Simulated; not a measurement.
KF (rock salt, Fm-3m) at seven volumes, PBEsol in a plane-wave PAW code, scaled uniformly. One row is withheld.

```
V (Å³/atom)  P (GPa)  gap on the k-mesh (eV)
-----------  -------  ----------------------
16.998             ?                       ?
17.558          2.39                    6.48
18.118          1.09                    6.31
18.679          0.00                    6.15
19.239         -0.91                    6.00
19.799         -1.67                    5.87
20.360         -2.31                    5.74
```

### Question
Fit the shown pressures and predict the withheld one.

### Answer
P = (3/2)B₀(x^(7/2) − x^(5/2))[1 + (3/4)(B′ − 4)(x − 1)] with x = (V₀/V)^(2/3). Least squares on the six rows gives V₀ = 18.679 Å³/atom, B₀ = 33.1 GPa, B′ = 4.93. At V = 16.998, x = 1.0649 and P = 3.94 GPa. The run itself gave 3.95 GPa.

### Question
Do the same for the gap.

### Answer
A parabola in y = ln(V/V₀) gives E_g = 6.15 + (-5.1)y + (4)y² eV; at y = -0.0943 that is 6.67 eV. The run gave 6.66 eV.

The PBEsol relaxation kept the symmetry of its start.

Potentials: the later of the program's two PAW sets.
